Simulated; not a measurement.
In LDA in a plane-wave PAW code, Ca in the bcc (W type) structure (Im-3m) relaxes to a = 4.216 Å.

Electronic character: metallic (no gap).

The bulk modulus is 18.8 GPa. The relaxed-ion elastic constants in GPa are C11 = 20.3, C12 = 18.4, C44 = 17.6.

This is a known high-temperature phase of the composition, computed here at zero pressure and temperature. The LDA relaxation kept the symmetry of its start; its stability against distortions is not shown here. The volume moved by -17 % from the start of the relaxation. The volume fell by over 15 % from the filed cell, which may lack light atoms or belong to other conditions. As this level gives no gap, shear constants depend on the k-mesh and smearing (Fermi–Dirac, 0.1 eV here).

Potentials: the earlier of the program's two PAW sets. The files were generated under PBE; for other functionals the program regenerates the frozen cores, and for LDA and PBEsol the local potential too.
